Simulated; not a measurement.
## Ti3Pd: relaxation

input.yaml:

```yaml
crystal:
  lattice:
    - [4.103875, 0.0, 0.0]
    - [0.0, 4.103875, 0.0]
    - [0.0, 0.0, 4.103875]
  atoms:
    - { symbol: Ti, position: [0.0, 0.5, 0.5] }
    - { symbol: Ti, position: [0.5, 0.0, 0.5] }
    - { symbol: Ti, position: [0.5, 0.5, 0.0] }
    - { symbol: Pd, position: [0.0, 0.0, 0.0] }
  symmetry: { tolerance: 0.0003 }
kpoints:
  mp_grid: { grid: [6, 6, 6], shift: [0, 0, 0] }
magnetization:
  spin_polarized: false
scf:
  occupations: { method: methfessel_paxton, width: 0.0127 }
  lower_state_search: "off"
hamiltonian:
  pseudopotentials: { kind: paw }
  xc: pbe
basis:
  ecutwfc: 420
  fft_grid_basis: typed
relax:
  max_steps: 60
  cell: { p_target: 0.0 }
  f_tol: 0.03
output:
  forces: true
  stress: true
  eigenvalues: true
  bader: true
  populations: true
  elf: true
  write_potential: true
  volumetric_format: npy
  dos:
    e_range: [-12, 8]
    de: 0.05
    projected: { site_lists: { Pd: [Pd], Ti: [Ti] } }
checkpoint:
  read: saved_state
```

Launch command:

```bash
dft run input.yaml --threads 2 --pin off --max-ram 2560MiB --backend cpu --events-out ev --progress --plain --runs-dir out
```

Origin of the cell: a known structure type with other elements, at an estimated volume, so it need not be a known compound.

The saved state is a converged single point of the same cell.

Steps («new basis» is an SCF on plane waves selected anew at the same cell):

```csv
step,ΔF (meV/atom),max force component (eV/Å),P (GPa),volume (Å³),SCF iterations,step was
1,0.0,0.000,-6.16,69.12,6,accepted
2,21.2,0.000,11.45,60.89,7,rejected
3,-17.5,0.000,-0.80,66.00,11,accepted
4,-17.8,0.000,-0.04,65.61,5,accepted
5,-17.6,0.000,-0.02,65.61,6,new basis
```

Before:

Space group Pm-3m (No. 221); the run's cell has a = 4.104 Å, b = 4.104 Å, c = 4.104 Å, α = 90.00°, β = 90.00°, γ = 90.00°. Shortest distances: Ti–Ti 2.90 Å, Pd–Ti 2.90 Å.

The relaxed structure.

Space group Pm-3m (No. 221); the run's cell has a = 4.033 Å, b = 4.033 Å, c = 4.033 Å, α = 90.00°, β = 90.00°, γ = 90.00°. Shortest distances: Pd–Ti 2.85 Å, Ti–Ti 2.85 Å.

```xyz
4
Lattice="4.0332 0.0000 0.0000 0.0000 4.0332 0.0000 0.0000 0.0000 4.0332" Properties=species:S:1:pos:R:3 pbc="T T T"
Ti    0.0000    2.0166    2.0166
Ti    2.0166    0.0000    2.0166
Ti    2.0166    2.0166    0.0000
Pd    0.0000    0.0000    0.0000
```

- Free energy lowered by: 17.6 meV/atom
- Volume change: -5.07 %
- Final pressure: -0.02 GPa
- Relaxation steps listed: 5
- Formation energy (elements under the same functional, gases as molecules, uncorrected): -0.222 eV/atom

Caveats: no moments, though an odd count or open d shells may carry them; the relaxation held the start's symmetry, so the end may be a saddle point.

Time: 30 s of wall time on 2 CPU thread(s) of a shared host, from a saved density.
